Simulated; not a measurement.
Data:

Si:
Space group Fd-3m, origin choice 1 (No. 227); a = b = c = 5.434 Å, α = β = γ = 90.00°

| atom | site | symmetry | x | y | z |
|---|---|---|---|---|---|
| Si | 8a | -43m | 0.0000 | 0.0000 | 0.0000 |
(The calculation used a cell of 2 atoms; values per cell refer to that cell.)

This is the PBEsol-relaxed structure.

Question: All from PBEsol in a plane-wave PAW code, unless another level is named. Predict the electron effective mass.

Answer: 0.19, 0.19, 0.95 mₑ (principal values).

Question: What about the hole effective mass, band 1 of 3 at the edge?

Answer: 0.26 along [100], 2.7 along [110], 0.65 along [111] (mₑ).

The cell was relaxed with PBEsol under the symmetry of its start.

Potentials: the earlier of the program's two PAW sets. The files were generated under PBE; for other functionals the program regenerates the frozen cores, and for LDA and PBEsol the local potential too.

Edges and masses are those of Kohn–Sham bands, whose gap is no quasiparticle gap.
